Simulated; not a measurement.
Given:

Mg2SnO4:
```
CELL_PARAMETERS angstrom
      0.00000     4.29186     4.29186
      4.29186     0.00000     4.29186
      4.29186     4.29186     0.00000
ATOMIC_POSITIONS crystal
  Mg 0.62500 0.62500 0.62500
  Mg 0.12500 0.62500 0.62500
  Mg 0.62500 0.12500 0.62500
  Mg 0.62500 0.62500 0.12500
  Sn 0.25000 0.25000 0.25000
  Sn 0.00000 0.00000 0.00000
  O  0.86725 0.86725 0.86725
  O  0.39825 0.86725 0.86725
  O  0.86725 0.39825 0.86725
  O  0.86725 0.86725 0.39825
  O  0.38275 0.38275 0.38275
  O  0.85175 0.38275 0.38275
  O  0.38275 0.85175 0.38275
  O  0.38275 0.38275 0.85175
```

This is the PBEsol-relaxed structure.

Q: All from PBEsol (plane waves, PAW), unless another level is named. Estimate the Born charges (a third of the trace).

A: Mg +2.20, Sn +3.33, O -1.93 e.

Q: Give the electronic dielectric constant ε∞ (DFPT).

A: 3.91.

Q: Next, the static dielectric constant ε0 (ions relaxed, cell fixed)?

A: 9.88.

Space group Fd-3m (spinel). A made-up cell: these elements were put on the sites of a structure type; the Crystallography Open Database copy checked does not list it. Its standing as an ambient phase is unchecked. The PBEsol relaxation kept the symmetry of its start; its stability against distortions is not shown here. Spin–orbit coupling is left out wherever it is not named.

Potentials: the earlier of the program's two PAW sets. The files were generated under PBE; for other functionals the program regenerates the frozen cores, and for LDA and PBEsol the local potential too.
